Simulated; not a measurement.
Here is the system:

EuHg2:
```xyz
3
Lattice="5.0063 0.0000 0.0000 -2.5031 4.3356 0.0000 0.0000 0.0000 3.6858" Properties=species:S:1:pos:R:3 pbc="T T T"
Eu     0.0000     0.0000     0.0000
Hg     0.0000     2.8904     1.8429
Hg     2.5031     1.4452     1.8429
```
The run is spin-polarised, in the one order tried: ferromagnetic.

This is the r²SCAN-relaxed structure.

Q: All from DFT-r²SCAN with PAW potentials, unless another level is named. Predict the Bader charges.

A: Eu +1.32, Hg -0.66 e.

Space group P6/mmm. The workflow started from an entry of the Crystallography Open Database (COD). Its standing as an ambient phase is unchecked. Symmetry was held in the r²SCAN relaxation; its stability against distortions is not shown here. Magnetic state: ferromagnetic, the only order run, not a proven ground state. The cell computed holds one magnetic atom, so no antiferromagnetic order was within reach. The 4f shell is in the valence, and the state reached may lie above the lowest one. Other orbital occupations within this spin state were not tried. No Hubbard U is applied. Spin–orbit coupling is left out wherever it is not named.

Potentials: the later of the program's two PAW sets.
